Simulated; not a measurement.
Li₂O (anti-fluorite, space group No. 225) under volume change, DFT-PBE with PAW potentials, scaled uniformly.

```
V (Å³/atom)  E − E(relaxed) (meV/atom)  P (GPa)  gap on the k-mesh (eV)
-----------  -------------------------  -------  ----------------------
7.506                             19.4     9.00                    5.17
7.753                              8.2     5.56                    5.10
8.001                              2.0     2.58                    5.04
8.248                              0.0     0.02                    4.98
8.496                              1.7    -2.20                    4.93
8.743                              6.6    -4.12                    4.82
8.991                             14.3    -5.78                    4.63
```

What does a third-order Birch–Murnaghan fit give for V₀, B₀ and B′?

V₀ = 8.25 Å³/atom, B₀ = 79.4 GPa, B′ = 3.8.

Space group Fm-3m (anti-fluorite). The cell was relaxed with PBE under the symmetry of its start. The volume moved by -18 % from the start of the relaxation. That start was a rhombohedrally distorted cell, not the cubic anti-fluorite structure it relaxed to, so the drop in volume is no measure of PBE's error for anti-fluorite Li₂O.

Potentials: the later of the program's two PAW sets.
